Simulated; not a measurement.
Au:
```yaml
crystal:
  lattice:
    - [2.71065, 0.00000, 0.00000]
    - [-1.35532, 2.34749, 0.00000]
    - [0.00000, 0.00000, 26.00000]
  atoms:
    - { symbol: Au, position: [0.00000, 0.00000, 0.50000] }
```
The layer is periodic in x and y and isolated along z.

Relaxed with r²SCAN+D4.

Problem. All from r²SCAN+D4 (plane waves, PAW), unless another level is named. Give the electronic character.

Solution. metallic.

Problem. And the work function?

Solution. 5.48 eV.

Problem. Next, the gap with spin–orbit coupling?

Solution. none.

Space group P6/mmm (flat triangular-type). The layer was typed in or built on a layer type; whether it exists free-standing was not checked. It is flat by the symmetry kept. The r²SCAN+D4 relaxation kept the symmetry of its start; whether a distortion lowers the energy is not shown. The pairwise dispersion correction was not fitted to metals. Spin–orbit coupling is left out wherever it is not named.

Potentials: the later of the program's two PAW sets.
